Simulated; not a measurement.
SiO2:
```yaml
crystal:
  lattice:
    - [4.94920, 0.00000, 0.00000]
    - [-2.47460, 4.28613, 0.00000]
    - [0.00000, 0.00000, 5.44188]
  atoms:
    - { symbol: Si, position: [0.52964, 0.52964, 0.00000] }
    - { symbol: Si, position: [0.47036, 0.00000, 0.33333] }
    - { symbol: Si, position: [0.00000, 0.47036, 0.66667] }
    - { symbol: O, position: [0.26694, 0.41251, 0.78550] }
    - { symbol: O, position: [0.58749, 0.85443, 0.11884] }
    - { symbol: O, position: [0.14557, 0.73306, 0.45217] }
    - { symbol: O, position: [0.41251, 0.26694, 0.21450] }
    - { symbol: O, position: [0.85443, 0.58749, 0.88116] }
    - { symbol: O, position: [0.73306, 0.14557, 0.54783] }
```

Relaxed with PBEsol.

Task: Give the optical modes at the zone centre with their infrared activity from DFPT, PBEsol in a plane-wave PAW code.

Result: Transverse frequencies, without the LO–TO term; a row sums one degenerate level.

```csv
ω (cm⁻¹),degeneracy,IR ((D/Å)²/amu),activity,symmetry
120,2,0.00,IR-inactive,E
197,1,0.00,IR-inactive,A1
248,2,0.40,IR,E
335,1,0.00,IR-inactive,A1
340,1,4.63,IR,A2
370,2,5.77,IR,E
421,2,16.01,IR,E
441,1,0.00,IR-inactive,A1
465,1,8.62,IR,A2
675,2,1.21,IR,E
757,1,3.39,IR,A2
776,2,6.77,IR,E
1044,2,85.21,IR,E
1051,1,44.84,IR,A2
1061,1,0.00,IR-inactive,A1
1135,2,1.07,IR,E
```

Task: How high does the top mode go among those that the LO–TO term moves?

Result: 1204 cm⁻¹ for q along x, 1204 cm⁻¹ for q along y, 1213 cm⁻¹ for q along z.

Space group P3_121. The PBEsol relaxation kept the symmetry of its start; phonons on a q-mesh show weakly imaginary modes.

Potentials: the earlier of the program's two PAW sets. The files were generated under PBE; for other functionals the program regenerates the frozen cores, and for LDA and PBEsol the local potential too.
